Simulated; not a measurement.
Phonons of a relaxed structure of Cr by density-functional perturbation theory (low response-accuracy setting, no LO–TO term) at Γ and zone-boundary points with q components 0 or ½ of the primitive reciprocal vectors. Level of theory: PBE (plane waves to 420 eV, PAW, scalar-relativistic). Γ-centred k-mesh 24×24×24, Fermi–Dirac smearing 0.05 eV. The values are rounded to 5 cm⁻¹; in metals and narrow-gap cells they move by 10 % and more with mesh and smearing.

```yaml
crystal:
  lattice:
    - [-1.42398, 1.42398, 1.42398]
    - [1.42398, -1.42398, 1.42398]
    - [1.42398, 1.42398, -1.42398]
  atoms:
    - { symbol: Cr, position: [0.00000, 0.00000, 0.00000] }
```

Space group Im-3m (No. 229), bcc (W type).

Are there soft modes? Where, and how strong?

No instability shows at these points (nothing beyond 15i cm⁻¹, the threshold used here). Other wavevectors were not sampled, so this does not prove stability.

Give the phonon wavenumbers.


```tsv
q	wavenumbers (cm⁻¹; i marks imaginary)
Γ	0 (×3)
N (½, 0, 0)	185, 270, 340
H (½, ½, ½)	240 (×3)
```

No spin polarisation in the result. A magnetic state may lie lower.
